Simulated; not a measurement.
ZnS (NiAs type, P6_3/mmc) at seven volumes, the unnamed program at the r²SCAN level (PAW), shape and atoms relaxed at each. One row is withheld.

```tsv
V (Å³/atom)	P (GPa)	gap on the k-mesh (eV)
14.932	11.33	0.72
15.424	6.92	0.76
15.917	3.17	0.80
16.409	0.00	0.82
16.901	-2.70	0.84
17.394	-5.00	0.85
17.886	?	?
```

**Question.** Fit the shown pressures and predict the withheld one.

**Answer.** P = (3/2)B₀(x^(7/2) − x^(5/2))[1 + (3/4)(B′ − 4)(x − 1)] with x = (V₀/V)^(2/3). Least squares on the six rows gives V₀ = 16.409 Å³/atom, B₀ = 97.5 GPa, B′ = 4.42. At V = 17.886, x = 0.9442 and P = -6.95 GPa. The run itself gave -6.95 GPa.

**Question.** Do the same for the gap.

**Answer.** A parabola in y = ln(V/V₀) gives E_g = 0.82 + (0.7)y + (-4)y² eV; at y = 0.0862 that is 0.85 eV. The run gave 0.86 eV.

The start of the workflow was typed in or built on a structure type; neither database checked (COD, Materials Project) lists it. It is not the phase usual at ambient conditions (space group No. 186, 216). Symmetry was held in the r²SCAN relaxation; its stability against distortions is not shown here.

Potentials: the earlier of the program's two PAW sets. The files were generated under PBE; for other functionals the program regenerates the frozen cores, and for LDA and PBEsol the local potential too.
